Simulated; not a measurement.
Data:

SiO₂:
```cif
data_O4Si2
_chemical_formula_sum 'Si2 O4'
_space_group_name_H-M_alt 'P42/mnm'
_space_group_IT_number 136
_space_group_name_Hall '-P 4n 2n'
_cell_length_a 4.15498
_cell_length_b 4.15498
_cell_length_c 2.66136
_cell_angle_alpha 90.000
_cell_angle_beta 90.000
_cell_angle_gamma 90.000
loop_
_atom_site_label
_atom_site_type_symbol
_atom_site_symmetry_multiplicity
_atom_site_Wyckoff_symbol
_atom_site_fract_x
_atom_site_fract_y
_atom_site_fract_z
_atom_site_occupancy
Si1 Si 2 a 0.00000 0.00000 0.00000 1
O1 O 4 f 0.30557 0.30557 0.00000 1
```

This is the LDA-relaxed structure.

Question: All from LDA (plane waves, PAW), unless another level is named. Predict the electronic dielectric constant ε∞ (DFPT).

Answer: 3.37 (xx = yy), 3.55 (zz).

Question: And the Born charges (a third of the trace)?

Answer: Si +3.90, O -1.95 e.

Space group P4_2/mnm (rutile). This is a known high-pressure phase of the composition, computed here at zero pressure and temperature. Symmetry was held in the LDA relaxation; phonons on a q-mesh show no instability.

Potentials: the earlier of the program's two PAW sets. The files were generated under PBE; for other functionals the program regenerates the frozen cores, and for LDA and PBEsol the local potential too.
